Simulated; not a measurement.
# AlCu: from a starting cell to a relaxed one

The start is a database structure of AlCu (Crystallography Open Database). The cell and all atomic positions are relaxed at zero pressure with PBEsol (plane waves to 420 eV, PAW, scalar-relativistic). The first steps use a coarse 9×9×6 k-mesh.

Starting cell:
```yaml
crystal:
  lattice:
    - [6.03267, -2.05250, 0.00000]
    - [6.03267, 2.05250, 0.00000]
    - [-3.96050, 0.00000, 5.66604]
  atoms:
    - { symbol: Cu, position: [0.00000, 0.00000, 0.00000] }
    - { symbol: Cu, position: [0.25600, 0.25600, 0.27200] }
    - { symbol: Cu, position: [0.74400, 0.74400, 0.72800] }
    - { symbol: Cu, position: [0.10900, 0.10900, 0.44600] }
    - { symbol: Cu, position: [0.89100, 0.89100, 0.55400] }
    - { symbol: Al, position: [0.50000, 0.50000, 0.50000] }
    - { symbol: Al, position: [0.15500, 0.15500, 0.85300] }
    - { symbol: Al, position: [0.84500, 0.84500, 0.14700] }
    - { symbol: Al, position: [0.38200, 0.38200, 0.77700] }
    - { symbol: Al, position: [0.61800, 0.61800, 0.22300] }
```

- Largest initial force = 0.64 eV/Å, on Al9, Al10 (atoms numbered as listed)
- Outcome = The space group stays C2/m (No. 12) (the run could not lower it), with 10 atoms in the primitive cell
- Energy released = 0.01 eV/atom
- Volume change = -3.0 %, from 14.03 to 13.61 Å³/atom
- Optimiser moves = 6

Final structure:

```cif
data_Al10Cu10
_chemical_formula_sum 'Cu10 Al10'
_space_group_name_H-M_alt 'C2/m'
_space_group_IT_number 12
_space_group_name_Hall '-C 2y'
_cell_length_a 11.95210
_cell_length_b 4.06096
_cell_length_c 6.83136
_cell_angle_alpha 90.000
_cell_angle_beta 124.841
_cell_angle_gamma 90.000
loop_
_atom_site_label
_atom_site_type_symbol
_atom_site_symmetry_multiplicity
_atom_site_Wyckoff_symbol
_atom_site_fract_x
_atom_site_fract_y
_atom_site_fract_z
_atom_site_occupancy
Cu1 Cu 2 a 0.00000 0.00000 0.00000 1
Cu2 Cu 4 i 0.25813 0.00000 0.23902 1
Cu3 Cu 4 i 0.10932 0.00000 0.77239 1
Al1 Al 2 d 0.00000 0.50000 0.50000 1
Al2 Al 4 i 0.15535 0.00000 0.45983 1
Al3 Al 4 i 0.12249 0.50000 0.00578 1
```
(The calculation used a cell of 10 atoms; values per cell refer to that cell.)

Final values are on a 12×12×9 k-mesh of the relaxed cell. No spin polarisation in the result.

The run could not lose the symmetry of its start; a randomly shaken copy of 10 atoms returns to this structure.
